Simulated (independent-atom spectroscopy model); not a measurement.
Ca₂Al₂SiH₂O₈: photoelectron survey

Material: Ca₂Al₂SiH₂O₈, density 2.83 g/cm³ (from a DFT-relaxed cell). Simulated survey. Each area is atoms × Dirac-Hartree-Slater cross section × dipole angular factor (unpolarised light) × TPP-2M mean free path, with flat transmission and tabulated elemental binding energies, so there are no chemical shifts. The TPP-2M gap parameter is set to 0, which shortens the paths if the solid is an insulator. At this photon energy non-dipole terms are ignored and TPP-2M is extrapolated. Listed are full shells bound by more than 14 eV, with kinetic energy above 150 eV and area above 1 % of the strongest (a doublet is listed only if both partners pass the cuts on binding and kinetic energy, and then whole if its stronger partner passes 1 %); Auger lines and the 2s levels of N, O and F are left out, and shallow levels are bands in real solids.

Conditions: photon energy 5414.7 eV, 90° between source and analyser.

```
binding energy (eV)  assignment  relative intensity
               44.3       Ca 3s                 2.6
              117.8       Al 2s                 3.9
              149.7       Si 2s                 2.6
              346.2    Ca 2p3/2                 5.5
              349.7    Ca 2p1/2                 2.9
              438.4       Ca 2s                18.8
              532.0        O 1s                35.6
             1559.0       Al 1s                50.4
             1839.0       Si 1s                31.2
             4038.5       Ca 1s               100.0
```

Q: How do the shares of the listed intensity compare with the atomic fractions?

A: Ca: 51.2 % of the intensity, 13.3 % of the atoms; Al: 21.4 % of the intensity, 13.3 % of the atoms; O: 14.0 % of the intensity, 53.3 % of the atoms; Si: 13.3 % of the intensity, 6.7 % of the atoms. Subshell cross sections and mean free paths differ from peak to peak. No peak is listed for H (not excited, outside the range or under the cut).
